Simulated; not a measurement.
Input:

Input:
```yaml
crystal:
  lattice:
    - [0.0, 2.737889428, 2.737889428]
    - [2.737889428, 0.0, 2.737889428]
    - [2.737889428, 2.737889428, 0.0]
  atoms:
    - { symbol: P, position: [0.75, 0.75, 0.75] }
    - { symbol: Al, position: [0.0, 0.0, 0.0] }
kpoints:
  mp_grid: { grid: [7, 7, 7] }
hamiltonian:
  xc: hse06
  pseudopotentials: { kind: paw }
scf:
  occupations: { method: fixed }
checkpoint: { read: static.run }
output: { bader: true, populations: true }
```

Output (shortened):

```
WARN checkpoint.read: basis.xc_grid differs: saved 2, current 1 (points along each axis for each point of the dense box …
WARN checkpoint.read: where the exact-exchange loop starts from the saved orbitals it accepts no state on its first cycle, because this run solves another …
Pseudopotential: P, paw, valence charge 5
Pseudopotential: Al, paw, valence charge 3
Functional definition: HSE06
davidson cushion auto → on  (no smearing: the cushion is to keep the highest requested band from converging to the state above it …
Crystal: 2 atoms, lattice volume = 41.047 Å³
Basis set: ecut = 420 eV, 821 PW (Γ)
Bands: 8, of which v1, the nominal top of the filled ones, is band 4 counted from 1 (3 counted from 0)
Symmetry: 24 space group operations
Space group: F-43m (ITA 216), of the structure as read, at distance tolerance 3.4e-5 Å
k-points: 20 of 343 (time reversal used)
Exchange kernel: α = 0.2500, screened, ω = 0.2079 Å⁻¹, Wigner–Seitz truncation, v(0) = 1046.8914 eV·Å³, q-mesh 7×7×7, nearest image of the exchange supercell L …
Frozen-core exchange: fock
iter 1 solved again at ethr=2.29e-10 eV; its pass at ethr=1.00e-1 eV (dr2=1.83e-8 eV) is discarded
SCF iter   1: F=—  HF=-1295.444985 eV  |F-HF|=—  |Δ(HF+E_count)|=         —  Δρ=6.97e-6  dr2=2.56e-8  ethr=2.29e-10  ⟨swp⟩=4.1  Hψ=898  notcnv=0
preconditioner: auto → none
SCF iter   2: F=-1295.444985 eV  HF=-1295.444985 eV  |F-HF|=2.87e-10  |Δ(HF+E_count)|=   5.74e-9  Δρ=2.91e-6  dr2=4.72e-9  ethr=2.29e-10  ⟨swp⟩=2.0  Hψ=400  notcnv=0
SCF 1 converged in 2 iterations: F = -1295.444985 eV  dr2 = 4.72e-9
hybrid outer 1: dexx = +1.222e-8 eV, tail = 3.74e-7 eV
Crystal: 2 atoms, lattice volume = 41.047 Å³
Exchange kernel: α = 0.2500, screened, ω = 0.2079 Å⁻¹, Wigner–Seitz truncation, v(0) = 1046.8914 eV·Å³, q-mesh 7×7×7, nearest image of the exchange supercell L …
Frozen-core exchange: fock
SCF iter   1: F=—  HF=-1295.444989 eV  |F-HF|=—  |Δ(HF+E_count)|=         —  Δρ=2.70e-6  dr2=4.55e-9  ethr=2.34e-8  ⟨swp⟩=2.0  Hψ=400  notcnv=0
preconditioner: auto → none
SCF iter   2: F=-1295.444989 eV  HF=-1295.444989 eV  |F-HF|=9.32e-12  |Δ(HF+E_count)|=  6.53e-11  Δρ=1.29e-6  dr2=1.69e-9  ethr=3.95e-11  ⟨swp⟩=3.7  Hψ=538  notcnv=0
SCF 2 converged in 2 iterations: F = -1295.444989 eV  dr2 = 1.69e-9
hybrid outer 2: dexx = +1.075e-8 eV, tail = 3.43e-9 eV, Δε = 5.12e-4 eV (about 6.10e-5 eV left of the loop's levels)
hybrid SCF converged: 2 outer / 4 inner (+0 warm-up), last move |dexx| = 1.07e-8 eV, tail = 3.43e-9 eV
Stability not checked (fock_operator)
Free energy (F): -1295.444989 eV
Frozen-core exchange: fock
Harris-Foulkes:  -1295.444989 eV  (|F-HF|=9.32e-12)
Internal energy: -1295.444989 eV  (E = F + TS)
E sigma→0 (E₀):  -1295.444989 eV
Fermi energy:    4.489406 eV
--- Per-component energies (eV) ---
  E_band       = -3.036087
  E_kinetic    = 93.743505
  E_local      = -82.270063  (includes V_loc(G=0)·N_el)
  E_nonlocal   = 43.787199
  E_hartree    = 25.215499
  E_xc         = -82.954403
  E_vxc        = -73.514338  (∫ρ·V_xc dr)
  E_exx        = -11.846530  (= α·E_x^exact, valence–valence)
  E_paw        = -1044.401298  (= ΣΔE_a)
  E_vpaw       = -11.520384  (= ΣTr[D̂ρ^β])
  E_aug_tail   = 0.000001  (compensation charges beyond the density's cutoff)
  E_ewald      = -236.598399
  E_core_change = -0.120500  (= ΣΔE_core)
  E_smearing   =  0.000000  (= −TS)
  E_closure    = 0.000000  (closes the sum)
  Σ components = -1295.444989   (vs F -1295.444989, Δ=0.00e0)
  [band-id]    e_kinetic+e_local+e_nonlocal+2·e_hartree+e_vxc+2·e_exx+e_vpaw+e_augmentation_tail = -3.036143   (vs E_band -3.036087, Δ=-5.56e-5)
--- Band table (eV; the first three rows and the last of 20) ---
  k-point 0: bands = ["-8.2086", "4.4894", "4.4894", "4.4894", "8.6576", "9.9825"]
  k-point 1: bands = ["-7.9632", "2.9035", "4.2903", "4.2903", "9.0568", "10.3545"]
  k-point 2: bands = ["-7.2910", "0.4765", "3.9262", "3.9262", "8.5355", "10.5745"]
  k-point 19: bands = ["-5.6682", "-0.8904", "0.8329", "2.0510", "8.9685", "11.1221"]
  guard bands above this table: 2 of the run's 8 bands. The solve was not asked for them (output.publish_guard_bands: true or output.eigenvalues …
--- Löwdin populations: 2 sites ---
  site symbol       q [e]
     0      P      5.3635
     1     Al      2.5740
  spilling = 0.007811 (of n_electrons = 8.000000)
--- Bader charges: 2 sites ---
  site symbol  charge [e]  shift [e]
     0      P     -2.1612     0.0006
     1     Al      2.1612     0.0006
  shift: an alarm, by how much a part of what the PAW files miss would move the charge. Where it is large, compare
  with a run on PAW files of another source; a small one proves nothing
  estimated error of the sums over rays = 4.0e-4 e
```

Cost: around 60 core-seconds (rough) on shared cores.

Symmetry was held in the HSE06 relaxation.

Potentials: the later of the program's two PAW sets.

The program is a plane-wave DFT code.
